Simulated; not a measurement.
AlGaSb2:
```yaml
crystal:
  lattice:
    - [2.16940, 1.25251, 7.08265]
    - [-2.16940, 1.25251, 7.08265]
    - [0.00000, -2.50501, 7.08265]
  atoms:
    - { symbol: Al, position: [0.99985, 0.99985, 0.99985] }
    - { symbol: Ga, position: [0.50006, 0.50006, 0.50006] }
    - { symbol: Sb, position: [0.12540, 0.12540, 0.12540] }
    - { symbol: Sb, position: [0.62471, 0.62471, 0.62471] }
```

Relaxed with PBEsol. Special points in fractions of this cell's reciprocal vectors: Γ (0.000, 0.000, 0.000); T (0.500, 0.500, 0.500); H2 (0.812, 0.188, 0.500); H0 (0.500, -0.188, 0.188); L (0.500, 0.000, 0.000); S0 (0.344, -0.344, 0.000); S2 (0.656, 0.000, 0.344); F (0.500, 0.000, 0.500).

**Question.** List the band energies nearest the valence-band maximum at these points for PBEsol (plane waves, PAW).

**Answer.** In eV from the valence-band maximum; about four levels below and three above (degenerate sets whole), none deeper than 8.9 eV; points with the same levels are listed once.

```
k                         below                     above
--  ---------------------------  ------------------------
Γ   -1.03 -1.03 -0.02 0.00 0.00  0.29 1.31 2.93 2.94 2.94
T       -0.71 -0.71 -0.53 -0.53       0.87 1.58 3.62 3.62
H2      -3.38 -3.32 -1.92 -1.90            1.76 2.17 4.66
L       -2.97 -2.83 -1.87 -1.78            1.63 1.78 4.05
S0      -3.55 -3.21 -2.08 -1.82            1.63 2.95 3.50
F       -2.38 -2.38 -1.03 -1.02            0.62 1.15 1.33
```

Space group R3m. The workflow started from a Materials Project entry (that database holds measured and hypothetical structures alike); the Crystallography Open Database copy checked does not list it. With Al and Ga taken as one species the cell has the higher symmetry F-43m, so it may be an ordered model of a mixed-site phase. Its standing as an ambient phase is unchecked. Symmetry was held in the PBEsol relaxation; of distortions, only those at the zone centre were tested. Scalar-relativistic: spin–orbit coupling is off unless named, which matters more the heavier the elements.

Potentials: the later of the program's two PAW sets.
